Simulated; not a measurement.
## Rb-85 NMR of the central transition in Rb3H12N5

Cell: a computed structure from the Materials Project (it need not be an observed phase), atoms as given.

```cif
data_Rb3H12N5
_symmetry_space_group_name_H-M 'I2_13'
_symmetry_Int_Tables_number 199
_cell_length_a 9.9339
_cell_length_b 9.9339
_cell_length_c 9.9339
_cell_angle_alpha 90.000
_cell_angle_beta 90.000
_cell_angle_gamma 90.000
loop_
_atom_site_label
_atom_site_type_symbol
_atom_site_symmetry_multiplicity
_atom_site_Wyckoff_symbol
_atom_site_fract_x
_atom_site_fract_y
_atom_site_fract_z
Rb Rb 12 b 0.0804 0.0000 0.7500
H7 H 24 c 0.1873 0.0159 0.4497
H19 H 24 c 0.2424 0.6210 0.2013
N31 N 12 b 0.2500 0.0809 0.5000
N37 N 8 a 0.8283 0.1717 0.6717
```

One atom of each set is listed; the run and its k-mesh use a cell of 40 atoms with edges of 8.60, 8.60, 8.60 Å.

The numbers come from a DFT calculation (PBE, plane waves and PAW, scalar-relativistic, 420 eV cutoff, Γ-centred 4×4×4 k-points, Fermi–Dirac smearing 0.02 eV).

Rb-85 has I = 5/2 and Q = 276.0 mb (Pyykkö 2018); at 21.1 T its Larmor frequency is ν₀ = 87.0 MHz. Only the quadrupole interaction is simulated: positions count from each site's isotropic chemical shift, and shift anisotropy, dipolar and J coupling are left out.

(1) Simulate the second-order pattern (static powder, Gaussian broadening 2 kHz) of site Rb (8 N at 3.10–3.47 Å).

Results:

(1) The calculation gives C_Q = -12.7 MHz and η = 0.19, so ν_Q = 1.90 MHz and the centre of gravity lies at -128 ppm (-11.2 kHz).

```tsv
offset (kHz)	height
-48.05	0
-46.10	0
-44.16	16
-42.22	48
-40.27	54
-38.33	58
-36.39	62
-34.45	68
-32.50	79
-30.56	100
-28.62	91
-26.67	73
-24.73	65
-22.79	59
-20.84	56
-18.90	53
-16.96	51
-15.01	50
-13.07	49
-11.13	48
-9.18	47
-7.24	47
-5.30	47
-3.35	47
-1.41	47
0.53	41
2.48	37
4.42	38
6.36	40
8.31	43
10.25	46
12.19	51
14.14	58
16.08	75
18.02	100
19.97	75
21.91	52
23.85	16
25.80	0
27.74	0
```

The largest force is 0.3 eV/Å, so the atoms aren't at the calculated equilibrium and relaxing them would move these values. Without spin–orbit coupling (the program notes it for Rb) the gradients can shift by some per cent, and by up to a factor of two, as the program warns.

Time and hardware: the run behind this (40 atoms in its input) took 66 s on one thread of Arm Neoverse V1. Launch command: `dft run input.yaml --threads 1 --pin off --max-ram 2560MiB --backend cpu --events-out ev --progress --plain --runs-dir out`. The host was shared, and the program was a development build.
